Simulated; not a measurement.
The relaxed structure here is a generated cell of Ru: the first start was made by placing the elements on the sites of a structure type, and the end was not matched to a known phase here, so it may be hypothetical. Known forms of Ru include space group No. 194.

One stationary structure of Ru. Space group I4₁/amd (No. 141), AFLOW prototype A_tI4_141_a (A5, as in Sn). The numbers are results of PBE (plane waves to 420 eV, PAW, scalar-relativistic), not measurements.

Space group I4₁/amd, origin choice 1 (No. 141); a = b = 4.721 Å, c = 2.782 Å, α = β = γ = 90.00°

```tsv
atom	site	symmetry	x	y	z
Ru	4a	-4m2	0.0000	0.0000	0.0000
```
(The calculation used a cell of 2 atoms; values per cell refer to that cell.)

| Item | Value |
|---|---|
| Volume per atom | 15.50 Å³ |
| Band gap | no gap (metallic) |
| Density of states at the Fermi level | about 1.4 states/eV/atom (0.05 eV Fermi–Dirac broadening, 19×19×19 k-mesh) |
| Shortest distances | Ru–Ru 2.46 Å |
| k-mesh | 19×19×19 |

The run was made without spin polarisation, so magnetic states were not tried.

The run could not lower the symmetry of its start; a shaken copy of this end point relaxes with PBE to P6₃/mmc (No. 194), 0.91 eV/atom lower.
